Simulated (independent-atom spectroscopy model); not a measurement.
## X-ray reflectivity of Ir / Al₂O₃

Calculated: specular X-ray reflectivity by Parratt recursion with Névot-Croce roughness and Henke factors; no beam divergence or background; θ is the grazing angle of incidence, not 2θ. Photon energy 8047.8 eV; layers from the top.

```csv
layer,density (g/cm³),thickness (nm),roughness of its top (nm)
Ir,21.24,4.91,0.94
Al₂O₃,3.95,substrate,0.25
```

(θ (°), log₁₀ R): (0.100, -0.02), (0.150, -0.03), (0.200, -0.04), (0.250, -0.05), (0.300, -0.08), (0.350, -0.12), (0.400, -0.17), (0.450, -0.23), (0.500, -0.30), (0.550, -0.40), (0.600, -0.52), (0.650, -0.66), (0.700, -0.84), (0.750, -1.04), (0.800, -1.28), (0.850, -1.56), (0.900, -1.90), (0.950, -2.30), (1.000, -2.81), (1.050, -3.32), (1.100, -3.26), (1.150, -3.01), (1.200, -2.85), (1.250, -2.77), (1.300, -2.75), (1.350, -2.77), (1.400, -2.82), (1.450, -2.90), (1.500, -2.99), (1.550, -3.10), (1.600, -3.22), (1.650, -3.34), (1.700, -3.46), (1.750, -3.56), (1.800, -3.64), (1.850, -3.71), (1.900, -3.76), (1.950, -3.80), (2.000, -3.83), (2.050, -3.87), (2.100, -3.91), (2.150, -3.95), (2.200, -4.00), (2.250, -4.05), (2.300, -4.10), (2.350, -4.15), (2.400, -4.21), (2.450, -4.26), (2.500, -4.31), (2.550, -4.37), (2.600, -4.42), (2.650, -4.46), (2.700, -4.51), (2.750, -4.56), (2.800, -4.60), (2.850, -4.65), (2.900, -4.70), (2.950, -4.74), (3.000, -4.79), (3.050, -4.83)

The reflectivity stays below one half from 0.5° on. Away from its ends the grid shows 1 minimum deeper than 0.02 in log₁₀ R, and log₁₀ R is -4.8 at 3.05°.
